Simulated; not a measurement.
Simulated powder pattern, Cu Kα, λ = 1.54184 Å (kinematic, ideal powder, no thermal factors, no anomalous dispersion; the 30 strongest lines at most, above 1 %, up to 2θ = 90°):

```tsv
2θ (°)	I/Imax (%)
25.90	100
29.99	26
42.93	56
50.82	46
53.25	6.9
62.33	8.9
68.66	18
70.70	8.5
78.66	18
84.48	14
```

The pattern belongs to a structure relaxed with the unnamed program at the PBE level (PAW).

Problem. Which of these materials gives this?
A) GaAs, zinc blende
B) HgSe, zinc blende
C) InP, zinc blende
D) GaP, zinc blende

Solution. C, InP, zinc blende

Problem. Give the lattice parameters.

Solution. a = 5.959 Å.

Space group F-43m (zinc blende). Symmetry was held in the PBE relaxation; of distortions, only those at the zone centre were tested. Spin–orbit coupling is left out wherever it is not named.

Potentials: the later of the program's two PAW sets.
